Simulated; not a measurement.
Input file for the program:

Input:
```yaml
crystal:
  lattice:
    - [0.0, 3.3843463332, 3.3843463332]
    - [3.3843463332, 0.0, 3.3843463332]
    - [3.3843463332, 3.3843463332, 0.0]
  atoms:
    - { symbol: Mg, position: [0.0, 0.0, 0.0] }
    - { symbol: Mg, position: [0.25, 0.25, 0.25] }
kpoints:
  mp_grid: { grid: [11, 11, 11] }
  band_path:
    path:
      - [[0.0, 0.0, 0.0], [0.5, 0.0, 0.5], [0.625, 0.25, 0.625]]  # Γ-X-U
      - [[0.375, 0.375, 0.75], [0.0, 0.0, 0.0], [0.5, 0.5, 0.5], [0.5, 0.25, 0.75], [0.5, 0.0, 0.5]]  # K-Γ-L-W-X
    npoints: 18
basis: { xc_grid: 2 }
hamiltonian:
  xc: pbesol
  pseudopotentials: { kind: paw }
scf:
  n_extra_bands: 8
  convergence: { dr2_threshold: 0.0000000001 }
  occupations: { method: gaussian, width: 0.1 }
checkpoint: { write: metal.run }
output:
  forces: true
  stress: true
  eigenvalues: true
  cutoff_correction: 700 eV
  dos:
    e_range: [-15.0, 12.0]
    de: 0.05
    nscf_kmesh: { grid: [16, 16, 16] }
    projected: { site_lists: { cell: [Mg] } }
```

Output (shortened):

```
Pseudopotential: Mg, paw, valence charge 10
Functional definition: PBEsol
Crystal: 2 atoms, lattice volume = 77.527 Å³
Basis set: ecut = 420 eV, 1459 PW (Γ), exchange–correlation on 64×64×64 points (8 copies of the dense FFT grid, shifted against one another)
Bands: 18, of which v1, the nominal top of the filled ones, is band 10 counted from 1 (9 counted from 0)
Symmetry: 48 space group operations
Space group: Fd-3m (ITA 227), of the structure as read, at distance tolerance 4.3e-5 Å
k-points: 56 of 1331
SCF iter   1: F=—  HF=-3822.453560 eV  |F-HF|=—  |Δ(HF+E_count)|=         —  Δρ=1.75e-3  dr2=4.12e-3  ethr=1.77e-3  ⟨swp⟩=5.4  Hψ=5037  notcnv=0  defer=23
preconditioner: auto → Kerker (q_TF=auto, 2.177 Å⁻¹)
SCF iter   2: F=—  HF=-3822.452272 eV  |F-HF|=—  |Δ(HF+E_count)|=   1.29e-3  Δρ=9.58e-4  dr2=1.57e-3  ethr=2.06e-5  ⟨swp⟩=1.5  Hψ=1494  notcnv=0  defer=33
SCF iter   3: F=—  HF=-3822.452004 eV  |F-HF|=—  |Δ(HF+E_count)|=   2.69e-4  Δρ=4.01e-4  dr2=3.46e-4  ethr=7.85e-6  ⟨swp⟩=2.0  Hψ=1319  notcnv=0  defer=33
SCF iter   4: F=—  HF=-3822.452030 eV  |F-HF|=—  |Δ(HF+E_count)|=   2.60e-5  Δρ=5.78e-4  dr2=2.46e-4  ethr=1.73e-6  ⟨swp⟩=2.0  Hψ=1428  notcnv=0  defer=33
SCF iter   5: F=—  HF=-3822.451914 eV  |F-HF|=—  |Δ(HF+E_count)|=   1.16e-4  Δρ=8.75e-5  dr2=4.40e-6  ethr=1.23e-6  ⟨swp⟩=2.0  Hψ=1321  notcnv=0  defer=33
SCF iter   6: F=—  HF=-3822.451921 eV  |F-HF|=—  |Δ(HF+E_count)|=   6.94e-6  Δρ=8.59e-6  dr2=5.31e-8  ethr=2.20e-8  ⟨swp⟩=3.0  Hψ=1458  notcnv=0  defer=33
SCF iter   7: F=—  HF=-3822.451921 eV  |F-HF|=—  |Δ(HF+E_count)|=   1.68e-7  Δρ=1.62e-6  dr2=1.98e-9  ethr=2.66e-10  ⟨swp⟩=2.0  Hψ=980  notcnv=0  defer=33
SCF iter   8: F=-3822.451921 eV  HF=-3822.451921 eV  |F-HF|=2.77e-11  |Δ(HF+E_count)|=   2.48e-9  Δρ=3.23e-7  dr2=9.76e-11  ethr=1.00e-12  ⟨swp⟩=6.7  Hψ=4395  notcnv=0
SCF 1 converged in 8 iterations: F = -3822.451921 eV  dr2 = 9.76e-11
NSCF: frozen V_eff on 110 k-points
NSCF: frozen V_eff on 145 k-points
SCF converged after 8 iterations
Free energy (F): -3822.451921 eV
Harris-Foulkes:  -3822.451921 eV  (|F-HF|=2.77e-11)
Internal energy: -3822.446496 eV  (E = F + TS)
E sigma→0 (E₀):  -3822.449209 eV
Entropy (-TS):   -0.005424 eV (-2.712 meV/atom)
Estimated correction to a cutoff of 700 eV: -0.000286 eV
Fermi energy:    1.973689 eV
--- Per-component energies (eV) ---
  E_band       = -789.306829
  E_kinetic    = 146.970777
  E_local      = -3796.134650  (includes V_loc(G=0)·N_el)
  E_nonlocal   = 194.292901
  E_hartree    = 1395.456469
  E_xc         = -53.634436
  E_vxc        = -69.531753  (∫ρ·V_xc dr)
  E_paw        = -563.533537  (= ΣΔE_a)
  E_vpaw       = -55.816761  (= ΣTr[D̂ρ^β])
  E_aug_tail   = -0.000005  (compensation charges beyond the density's cutoff)
  E_ewald      = -1145.981742
  E_core_change = 0.117725  (= ΣΔE_core)
  E_smearing   = -0.005424  (= −TS)
  E_closure    = 0.000000  (closes the sum)
  Σ components = -3822.451921   (vs F -3822.451921, Δ=0.00e0)
  [band-id]    e_kinetic+e_local+e_nonlocal+2·e_hartree+e_vxc+e_vpaw+e_augmentation_tail = -789.306551   (vs E_band -789.306829, Δ=2.78e-4)
--- Forces (eV/Å), atoms counted from 1 ---
  atom   1  Mg     0.00000000     0.00000000     0.00000000
  atom   2  Mg     0.00000000     0.00000000     0.00000000
  max |Σ_I F_I| component: 2.78e-17 eV/Å
--- Stress (GPa, compression-positive) ---
        0.002358       0.000000       0.000000
        0.000000       0.002358       0.000000
        0.000000       0.000000       0.002358
  P = ⅓ Tr σ = 0.0024 GPa (0.024 kbar)
--- Band table (eV; the first three rows and the last of 56) ---
  k-point 0: bands = ["-74.0783", "-74.0719", "-41.0321", "-41.0321", "-41.0321", "-41.0094", "-41.0094", "-41.0094", "-3.0879", "5.2529", "5.2529", "5.2529", "6.2979", "6.2979", "6.2979", "7.9966", "8.8202", "9.2065"]
  k-point 1: bands = ["-74.0783", "-74.0720", "-41.0323", "-41.0323", "-41.0320", "-41.0095", "-41.0092", "-41.0092", "-3.0109", "4.4564", "5.0842", "5.0842", "6.4635", "6.5323", "6.5323", "8.3868", "8.8638", "8.8638"]
  k-point 2: bands = ["-74.0780", "-74.0723", "-41.0327", "-41.0327", "-41.0317", "-41.0099", "-41.0088", "-41.0088", "-2.7815", "3.2189", "4.8078", "4.8078", "6.3437", "6.8673", "6.8673", "8.5426", "8.5426", "9.0906"]
  k-point 55: bands = ["-74.0754", "-74.0748", "-41.0362", "-41.0358", "-41.0223", "-41.0194", "-41.0058", "-41.0054", "-0.1323", "0.3483", "1.6378", "2.2250", "6.4971", "7.3460", "8.0465", "8.1906", "11.3840", "12.0151"]
```

Cost: very roughly 20 core-seconds on shared cores.

The start of the workflow was typed in or built on a structure type; neither database checked (COD, Materials Project) lists it. It is not the phase usual at ambient conditions (space group No. 194). The PBEsol relaxation kept the symmetry of its start. At this level the phase is mechanically unstable.

Potentials: the later of the program's two PAW sets.

The program is a plane-wave DFT code.
